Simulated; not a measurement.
A starting guess for NbSi:

```xyz
4
Lattice="-1.7001 1.7001 5.7558 1.7001 -1.7001 5.7558 1.7001 1.7001 -5.7558" Properties=species:S:1:pos:R:3 pbc="T T T"
Nb     0.0000     0.0000     5.7558
Nb     1.7001     0.0000     2.8779
Si     0.0000     0.0000    10.5446
Si     0.0000     1.7001     1.9109
```

### Question
What pressure and largest force component does the unnamed program at the PBE level (PAW) find here?

### Answer
5.5 GPa and 0.05 eV/Å.

### Question
Cell and atoms are relaxed under the start's symmetry. What changes?

### Answer
The volume grows by 3.5 % and the energy changes by -11 meV/atom; space group I4_1md. Structure at the end of this first relaxation, on a coarse k-mesh:
```xyz
4
Lattice="-1.7076 1.7076 5.9081 1.7076 -1.7076 5.9081 1.7076 1.7076 -5.9081" Properties=species:S:1:pos:R:3 pbc="T T T"
Nb     0.0000     0.0000     5.9169
Nb     1.7076     0.0000     2.9629
Si     0.0000     0.0000    10.8147
Si     0.0000     1.7076     1.9526
```

A made-up cell: these elements were put on the sites of a structure type; neither database checked (COD, Materials Project) lists it. Whether it is the stable phase at ambient conditions was not checked. The cell was relaxed with PBE under the symmetry of its start; its stability against distortions is not shown here. No spin polarisation was allowed.

Potentials: the later of the program's two PAW sets.
